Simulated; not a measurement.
Given:

Yb2Sn:
```cif
data_Sn2Yb4
_chemical_formula_sum 'Yb4 Sn2'
_space_group_name_H-M_alt 'P63/mmc'
_space_group_IT_number 194
_space_group_name_Hall '-P 6c 2c'
_cell_length_a 5.32394
_cell_length_b 5.32394
_cell_length_c 6.84443
_cell_angle_alpha 90.000
_cell_angle_beta 90.000
_cell_angle_gamma 120.000
loop_
_atom_site_label
_atom_site_type_symbol
_atom_site_symmetry_multiplicity
_atom_site_Wyckoff_symbol
_atom_site_fract_x
_atom_site_fract_y
_atom_site_fract_z
_atom_site_occupancy
Yb1 Yb 2 a 0.00000 0.00000 0.00000 1
Yb2 Yb 2 d 0.66667 0.33333 0.25000 1
Sn1 Sn 2 c 0.33333 0.66667 0.25000 1
```

This is the r²SCAN-relaxed structure.

### Question
All from r²SCAN (plane waves, PAW), unless another level is named. Predict the density of states at the Fermi level.

### Answer
0.31 states/eV per atom (mean over ±0.08 eV).

### Question
What about the formation energy from the elements (no fitted shifts)?

### Answer
-730 meV/atom.

Space group P6_3/mmc. The workflow started from an entry of the Crystallography Open Database (COD). Whether it is the stable phase at ambient conditions was not checked. Symmetry was held in the r²SCAN relaxation; whether a distortion lowers the energy is not shown. The workflow began spin-polarised and lost its moments. The 4f shell is in the valence. No Hubbard U is applied. The references are the lowest solids computed at this level, not always the standard phases. Scalar-relativistic: spin–orbit coupling is off unless named, which matters more the heavier the elements.

Potentials: the later of the program's two PAW sets.
